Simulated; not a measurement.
**Convergence notes, G0W0 on Mg2SO (ordering on wurtzite)**

Mg2SO as one 4-atom ordering (P3m1) on the wurtzite lattice, relaxed with r2SCAN; one-shot G0W0 without spin-orbit coupling. The cell comes from a prototype generator: it can be a known phase or a hypothetical one. Spin polarisation is off.

```cif
data_structure
_symmetry_space_group_name_H-M 'P3m1'
_symmetry_Int_Tables_number 156
_cell_length_a 3.6272
_cell_length_b 3.6272
_cell_length_c 5.9230
_cell_angle_alpha 90.000
_cell_angle_beta 90.000
_cell_angle_gamma 120.000
_cell_volume 67.48
loop_
_atom_site_label
_atom_site_type_symbol
_atom_site_symmetry_multiplicity
_atom_site_Wyckoff_symbol
_atom_site_fract_x
_atom_site_fract_y
_atom_site_fract_z
_atom_site_occupancy
O1 O 1 c 0.66667 0.33333 0.99986 1
S1 S 1 b 0.33333 0.66667 0.49662 1
Mg1 Mg 1 c 0.66667 0.33333 0.67017 1
Mg2 Mg 1 b 0.33333 0.66667 0.08335 1
```

Gaps are read over the mesh points alone. G0W0 here is at a finite number of bands, screening cutoff and k mesh, not at the basis limit.

| start | potentials | frequency model | mesh | empty bands | screening cutoff (eV) | Kohn-Sham gap (eV) | G0W0 gap (eV) |
| --- | --- | --- | --- | --- | --- | --- | --- |
| PBE | PAW | contour deformation | 6×6×2 | 153 | 100 | 1.59 | 3.16 |
| PBE | PAW | contour deformation | 6×6×2 | 370 | 180 | 1.59 | 3.34 |
| PBE | PAW | contour deformation | 6×6×2 | 717 | 260 | 1.59 | 3.39 |
| HSE06 | PAW | contour deformation | 6×6×2 | 370 | 180 | 2.66 | 3.99 |
| r2SCAN | PAW | contour deformation | 6×6×2 | 370 | 180 | 2.14 | 3.73 |
| PBE0 | PAW | contour deformation | 6×6×2 | 370 | 180 | 3.36 | 4.20 |
| PBE | PAW | Godby-Needs pole | 6×6×2 | 370 | 180 | 1.59 | 3.34 |
| PBE | PAW | contour deformation | 6×6×4 | 109 | 80 | 1.59 | 3.08 |
| PBE | norm-conserving | contour deformation | 6×6×2 | 370 | 180 | 1.59 | 3.32 |

The quasiparticle gap on this mesh is 3.39 eV (direct at Γ), against 1.59 eV from PBE: +1.79 eV. Renormalisation factors Z lie between 0.74 and 0.82.

Raising bands and cutoff together moves the gap by +0.18 eV (100 to 180 eV), then +0.05 eV (180 to 260 eV); the last step is still large, so the basis limit isn't reached. Starting from HSE06 (2.66 eV against PBE's 1.59 eV) gives 3.99 eV, +0.65 eV from G0W0@PBE at the same screening cutoff. Starting from r2SCAN (2.14 eV against PBE's 1.59 eV) gives 3.73 eV, +0.39 eV from G0W0@PBE at the same screening cutoff. Starting from PBE0 (3.36 eV against PBE's 1.59 eV) gives 4.20 eV, +0.86 eV from G0W0@PBE at the same screening cutoff. The Godby-Needs plasmon pole differs from contour deformation by 0.00 eV. Norm-conserving potentials (wave cutoff 1240 eV against 420 eV) shift the quasiparticle gap by -0.02 eV and the PBE gap by 0.00 eV. r2SCAN runs take a wave cutoff of 500 eV.

Timing: 9 timed runs behind this (inputs of 4 atoms) took 21 to 97 s of wall time each (median 62 s), on one NVIDIA H100 GPU, with 2 threads of AMD EPYC 7R13 (Zen 3). The hosts were shared, so the times are rough. The program was a development build.
